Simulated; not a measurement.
An input:

Input:
```yaml
crystal:
  lattice:
    - [3.2299999765, 0.0, 0.0]
    - [-1.6149999883, 2.7972620339, 0.0]
    - [0.0, 0.0, 5.14539]
  atoms:
    - { symbol: Zr, position: [0.3333333333, 0.6666666667, 0.75] }
    - { symbol: Zr, position: [0.6666666667, 0.3333333333, 0.25] }
kpoints:
  mp_grid: { grid: [12, 12, 7] }
hamiltonian:
  xc: r2scan
  pseudopotentials: { paw: { folder: ./paw }, kind: paw }
scf:
  occupations: { method: gaussian, width: 0.1 }
relax:
  f_tol: 0.02
  max_steps: 150
  cell: {}
output: { eigenvalues: true }
```

Problem. How many symmetry operations and irreducible k-points will the run report?

Solution. 24 operations, 76 of 1008 k-points.

Problem. With a cutoff of 500 eV, how many plane waves at Γ?

Solution. 1165.

It took very roughly 30 core-seconds on shared server cores.

Space group P6_3/mmc (hcp (Mg type)). The r²SCAN relaxation kept the symmetry of its start. No spin polarisation was allowed.

Potentials: the earlier of the program's two PAW sets. The files were generated under PBE; for other functionals the program regenerates the frozen cores, and for LDA and PBEsol the local potential too.

The program is a plane-wave DFT code.
